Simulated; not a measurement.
**How far is this Li₅Ga from the hull?**

Level of theory: DFT PBE, scalar-relativistic, plane waves, PAW. All cells share a 420 eV cutoff and Γ-centred k meshes spaced at most about 0.3 Å⁻¹ (about 0.25 or finer for metals, 2π included). No spin polarisation.

Formation energies are uncorrected and refer to the elements' standard structures at the same level.

Temperature and zero-point effects are left out.

The competitors are the elements and 8 reference phases of this chemical system (from databases or known types: Li2Ga, Li2Ga7, Li3Ga, Li3Ga2, Li5Ga4, LiGa, LiGa2, LiGa3), relaxed at the same level; other known phases may be missing.

The candidate was reached from: random cell.

```cif
data_structure
_symmetry_space_group_name_H-M 'I4/mmm'
_symmetry_Int_Tables_number 139
_cell_length_a 7.7957
_cell_length_b 7.7957
_cell_length_c 5.1186
_cell_angle_alpha 90.000
_cell_angle_beta 90.000
_cell_angle_gamma 90.000
_cell_volume 311.07
loop_
_atom_site_label
_atom_site_type_symbol
_atom_site_symmetry_multiplicity
_atom_site_Wyckoff_symbol
_atom_site_fract_x
_atom_site_fract_y
_atom_site_fract_z
_atom_site_occupancy
Li1 Li 2 b 0.00000 0.00000 0.50000 1
Li2 Li 8 i 0.81970 0.50000 0.50000 1
Ga1 Ga 2 a 0.00000 0.00000 0.00000 1
```

Problem. Is it stable, and against what?

Solution. Not stable. Its formation energy is 0.214 eV/atom. The lowest competing mixture at this composition is this:

```csv
phase,space group,source,share of atoms,ΔE_f (eV/atom)
Li,-,element,0.5000,-0.0036
Li2Ga,Cmcm (No. 63),COD,0.5000,-0.304
```

The lowest database cell of Li (-0.0036) lies slightly below the reference, hence the non-zero entry.

The mixture lies at -0.154 eV/atom, and the candidate lies 0.37 eV/atom above it. The candidate matches no cell in the subsets of the Crystallography Open Database and the Materials Project at hand. The margin is far too high for a likely synthesis.
